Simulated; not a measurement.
BN in space group Cm (No. 8; B on 2a, N on 2a) at seven volumes, the unnamed program at the r²SCAN+D4 level (PAW), shape and atoms relaxed at each. One row is withheld.

| V (Å³/atom) | P (GPa) |
|---|---|
| 8.093 | 4.79 |
| 8.360 | 2.70 |
| 8.626 | 1.15 |
| 8.893 | 0.01 |
| 9.160 | -0.79 |
| 9.427 | ? |
| 9.694 | -1.71 |

**Question.** Fit the shown pressures and predict the withheld one.

**Answer.** Third-order Birch–Murnaghan: P = (3/2)B₀(x^(7/2) − x^(5/2))[1 + (3/4)(B′ − 4)(x − 1)] with x = (V₀/V)^(2/3). Least squares on the six rows gives V₀ = 8.896 Å³/atom, B₀ = 32.00 GPa, B′ = 10.30. At V = 9.427, x = 0.9621 and P = -1.36 GPa. The run itself gave -1.34 GPa.

The workflow started from a Materials Project entry (that database holds measured and hypothetical structures alike); the Crystallography Open Database copy checked does not list it. It is a layered form stacked almost as in rhombohedral BN, not the usual hexagonal BN (space group No. 194). The cell lies within 0.08 Å of space group R3m, so the lower symmetry may be a remainder of the relaxation. Symmetry was held in the r²SCAN+D4 relaxation; its stability against distortions is not shown here.

Potentials: the later of the program's two PAW sets.
